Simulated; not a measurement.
CrB$_{2}$Ru: computed properties

The calculation used DFT PBE, scalar-relativistic, plane waves, PAW.

Settings: cutoff 420 eV, Γ-centred mesh 12×12×10 on the computed 4-atom cell, Gaussian smearing of 0.10 eV; collinear spin from starting moments 4.0 0.0 0.0 -0.1 μB.

The structure is relaxed at this level of theory with its symmetry kept, and needn't be the ground state of this composition.

```cif
data_structure
_symmetry_space_group_name_H-M 'P6/mmm'
_symmetry_Int_Tables_number 191
_cell_length_a 3.6480
_cell_length_b 3.6480
_cell_length_c 5.0593
_cell_angle_alpha 90.000
_cell_angle_beta 90.000
_cell_angle_gamma 120.000
_cell_volume 58.31
loop_
_atom_site_label
_atom_site_type_symbol
_atom_site_symmetry_multiplicity
_atom_site_Wyckoff_symbol
_atom_site_fract_x
_atom_site_fract_y
_atom_site_fract_z
_atom_site_occupancy
Cr1 Cr 1 a 0.00000 0.00000 0.00000 1
B1 B 2 d 0.33333 0.66667 0.50000 1
Ru1 Ru 1 b 0.00000 0.00000 0.50000 1
```

(1) Formation energy from the elements' standard states (uncorrected)?

(2) Kohn–Sham band gap?

(3) Density of states at the Fermi level?

(4) Orbital (Löwdin) character within 0.5 eV of the Fermi level?

(5) Bader charge by site (e)?

(6) Total moment?

(7) Moment by site (μB)?

Only this magnetic start was tried.

Results:

(1) +0.981 eV/atom.

(2) none (metal).

(3) 2.9 states/eV per cell.

(4) Cr 3d 42 %, Ru 4d 25 %, B 2p 21 %, Cr 4s 7 %.

(5) Cr (1 in the cell) 0.63, B (2 in the cell) 0.07, Ru (1 in the cell) -0.76.

(6) 4.20 μB per cell.

(7) Cr1 3.61, Ru4 -0.11.

Another cell of CrB2Ru relaxed alike, in P4mm, lies 0.49 eV/atom lower, so this cell isn't the stable form at this level.

The cell was found from a structure generator's guess, not taken from experiment. Löwdin shares on free-atom orbitals overweight diffuse shells.

Cost: 3 of the runs behind this (inputs of 4 atoms) took 62 s to 12 min of wall time each, on one thread of Arm Neoverse V2. Launch command: `dft run input.yaml --threads 1 --pin off --max-ram 2560MiB --backend cpu --events-out ev --progress --plain --runs-dir out`. The hosts were shared, and the program was a development build.
